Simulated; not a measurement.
**CsI2ClF: settings compared**

Run with:

```bash
dft run input.yaml --threads 1 --pin off --max-ram 2560MiB --backend cpu --events-out ev --progress --plain --runs-dir out
```

input.yaml:

```yaml
crystal:
  lattice:
    - [5.536582, 0.0, 0.0]
    - [0.0, 14.942419, 0.0]
    - [-0.200439, 0.0, 5.029993]
  atoms:
    - { symbol: F, position: [0.0, 0.0, 0.5] }
    - { symbol: F, position: [0.0, 0.5, 0.5] }
    - { symbol: Cs, position: [0.35556, 0.25, 0.48626] }
    - { symbol: Cs, position: [0.64444, 0.75, 0.51374] }
    - { symbol: I, position: [0.99848, 0.14368, 0.00569] }
    - { symbol: I, position: [0.00152, 0.64368, 0.99431] }
    - { symbol: I, position: [0.00152, 0.85632, 0.99431] }
    - { symbol: I, position: [0.99848, 0.35632, 0.00569] }
    - { symbol: Cl, position: [0.5, 0.0, 0.5] }
    - { symbol: Cl, position: [0.5, 0.5, 0.5] }
  symmetry: { tolerance: 0.0003 }
kpoints:
  mp_grid: { grid: [3, 2, 4], shift: [0, 0, 0] }
magnetization:
  spin_polarized: false
scf:
  occupations: { method: fermi_dirac }
hamiltonian:
  pseudopotentials: { kind: paw }
  xc: pbe
basis:
  ecutwfc: 420
output:
  forces: true
  stress: true
  eigenvalues: true
```

Origin of the cell: a known structure type with other elements, at an estimated volume, so it need not be a known compound.

The smearing width isn't typed, so it takes its default of 0.1 eV.

Output of this run (shortened):

```
SCF iter   1: F=—  HF=-45168.287372 eV  Δρ=4.59e-3  dr2=6.57e-2  defer=44
SCF iter   2: F=—  HF=-45168.279055 eV  Δρ=1.96e-3  dr2=2.55e-2  defer=51
SCF iter   3: F=—  HF=-45168.277471 eV  Δρ=9.86e-4  dr2=4.79e-3  defer=51
SCF iter   4: F=—  HF=-45168.277800 eV  Δρ=5.23e-4  dr2=1.31e-3  defer=51
SCF iter   5: F=—  HF=-45168.277464 eV  Δρ=1.09e-4  dr2=6.61e-5  defer=51
SCF iter   6: F=—  HF=-45168.277439 eV  Δρ=3.18e-5  dr2=4.37e-6  defer=51
SCF iter   7: F=—  HF=-45168.277440 eV  Δρ=9.64e-6  dr2=4.12e-7  defer=51
SCF iter   8: F=-45168.277440 eV  HF=-45168.277440 eV  Δρ=3.31e-6  dr2=6.60e-8
SCF 1 converged in 8 iterations: F = -45168.277440 eV  dr2 = 6.60e-8
SCF converged after 8 iterations
Free energy (F): -45168.277440 eV
Harris-Foulkes:  -45168.277440 eV  (|F-HF|=2.97e-8)
Internal energy: -45167.979308 eV  (E = F + TS)
E sigma→0 (E₀):  -45168.128374 eV
Entropy (-TS):   -0.298132 eV (-29.813 meV/atom)
Fermi energy:    1.673264 eV
--- Per-component energies (eV) ---
  E_band       = -2017.614330
  E_kinetic    = 1757.098669
  E_local      = -12122.206870  (includes V_loc(G=0)·N_el)
  E_nonlocal   = -103.759764
  E_hartree    = 5736.775644
  E_xc         = -1226.491056
  E_vxc        = -1204.025459  (∫ρ·V_xc dr)
  E_paw        = -31108.301486  (= ΣΔE_a)
  E_vpaw       = -1818.272752  (= ΣTr[D̂ρ^β])
  E_aug_tail   = 0.004206  (compensation charges beyond the density's cutoff)
  E_ewald      = -8101.098651
  E_smearing   = -0.298132  (= −TS)
  Σ components = -45168.277440   (vs F -45168.277440, Δ=0.00e0)
--- Forces (eV/Å), atoms counted from 1 ---
  atom   1  F      0.000000     0.000000    -0.000000
  atom   2  F     -0.000000    -0.000000    -0.000000
  atom   3  Cs     0.978893     0.000000     0.535376
[… 2 lines left out …]
  atom   6  I      0.494840     1.053332     0.224265
  atom   7  I      0.494840    -1.053332     0.224265
  atom   8  I     -0.494840    -1.053332    -0.224265
  atom   9  Cl     0.000000     0.000000     0.000000
  atom  10  Cl     0.000000     0.000000     0.000000
  max |Σ_I F_I| component: 1.11e-16 eV/Å
--- Stress (GPa, compression-positive) ---
       -0.373384       0.000000       0.727821
        0.000000      -4.458790       0.000000
        0.727821       0.000000       1.365937
  P = ⅓ Tr σ = -1.1554 GPa (-11.554 kbar)
```

The same input was run again with these changes:

1. `scf.occupations.method` fermi_dirac → gaussian; `scf.occupations.width` default → 0.3
2. `magnetization` { spin_polarized: false } → { spin_polarized: true } (starts: flip); `scf.n_extra_bands` default → 16; `basis.ecutrho_ratio` default → 9; typed moments: none
3. `scf.convergence.dr2_threshold` default → 1.0e-08; `scf.n_extra_bands` default → 16
4. `hamiltonian.hubbard` default → { sites: [{ species: I, l: p, u_eff: 20.0 }] }; `scf.max_iter` default → 80

| run | end | SCF iterations | P (GPa) | max force component (eV/Å) | gap on mesh (eV) | moment (μB) | ΔE(σ→0) (meV/atom) |
| --- | --- | --- | --- | --- | --- | --- | --- |
| base | converged | 8 | -1.16 | 1.053 | none | – | 0 |
| 1 | converged | 8 | -1.13 | 1.006 | – | – | -0.32 |
| 2 | converged | 24 | -0.86 | 1.011 | none | 1.98 | -5.78 |
| 3 | converged | 9 | -1.16 | 1.053 | none | – | 0.00 |
| 4 | converged | 58 | 0.75 | 0.828 | none | – | – |

Energies are compared only where functional, datasets, charge and starting cell are the same.

Not properties of the system: run 4 (an enormous U).

Caveats of the base run: no spin, though holes on the anions or broken bonds may carry moments; no spin-orbit coupling, though heavy elements are present; the k mesh is coarse if the cell is a metal.

Run 1: wide smearing.
Run 2: one start, so the magnetic state may not be the lowest; spin is on but no moment was typed.

The base run ran for 14 s of wall time on 1 CPU thread(s) of a shared host, from the program's own first density.
